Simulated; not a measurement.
**GaPt3N, first-principles data**

GaPt$_{3}$N:
Space group Pm-3m (No. 221); a = b = c = 4.203 Å, α = β = γ = 90.00°

| atom | site | symmetry | x | y | z |
|---|---|---|---|---|---|
| Ga | 1a | m-3m | 0.0000 | 0.0000 | 0.0000 |
| Pt | 3c | 4/mm.m | 0.0000 | 0.5000 | 0.5000 |
| N | 1b | m-3m | 0.5000 | 0.5000 | 0.5000 |

Space group Pm-3m (No. 221), anti-perovskite; conventional cell a = 4.2030 Å, b = 4.2030 Å, c = 4.2030 Å, α = 90.00°, β = 90.00°, γ = 90.00°.

Method: the unnamed program at the PBE level (PAW). Geometry: relaxed at this level of theory. Other levels are named where they apply.

Cell and energy:

```
Item                                                               Result
-----------------------------------------------------  ------------------
Volume per atom                                                  14.85 Å³
Density                                                       14.96 g/cm³
Formation energy from the elements (no fitted shifts)  47 kJ/mol of atoms
```

Electronic structure:

```
Quantity                                                                    Result
------------------------------------  --------------------------------------------
Electronic character                                             metallic (no gap)
Density of states at the Fermi level  0.98 states/eV per atom (mean over ±0.08 eV)
Gap with spin–orbit coupling                                       none (metallic)
```

Mechanics:

```
Quantity                             Result
----------------------------------  -------
Bulk modulus (Birch–Murnaghan fit)  180 GPa
Pressure derivative B′                  5.3
```

The start of the workflow was typed in or built on a structure type; neither database checked (COD, Materials Project) lists it. Its standing as an ambient phase is unchecked. The PBE relaxation kept the symmetry of its start; whether a distortion lowers the energy is not shown. The run is not spin-polarised. The volume moved by 24 % from the start of the relaxation. Its formation energy is positive at this level, so the cell may be metastable or incomplete. The references are the lowest solids computed at this level, not always the standard phases (solids in place of the gases). Scalar-relativistic: spin–orbit coupling is off unless named, which matters more the heavier the elements.

Potentials: the earlier of the program's two PAW sets.
